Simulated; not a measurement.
As (diamond, Fd-3m), a = b = c = 6.0020 Å, α = β = γ = 90.00°; the cell used has 2 atoms.

Relaxed with PBEsol.

Question: Decompose the optical modes at the zone centre into irreducible representations, and say which are infrared and Raman allowed.

Answer: Point group m-3m: Γ_opt = T2g. Infrared: none. Raman: T2g.

Question: Assign frequencies (DFPT, the unnamed program at the PBEsol level (PAW)).

Answer: T2g 202 cm⁻¹.

The start of the workflow was typed in or built on a structure type; neither database checked (COD, Materials Project) lists it. It is not the phase usual at ambient conditions (space group No. 166). Symmetry was held in the PBEsol relaxation. At this level the phase is mechanically unstable. As this level gives no gap, phonon frequencies hold no LO–TO term and depend on the k-mesh and smearing (Fermi–Dirac, 0.1 eV here).

Potentials: the earlier of the program's two PAW sets. The files were generated under PBE; for other functionals the program regenerates the frozen cores, and for LDA and PBEsol the local potential too.
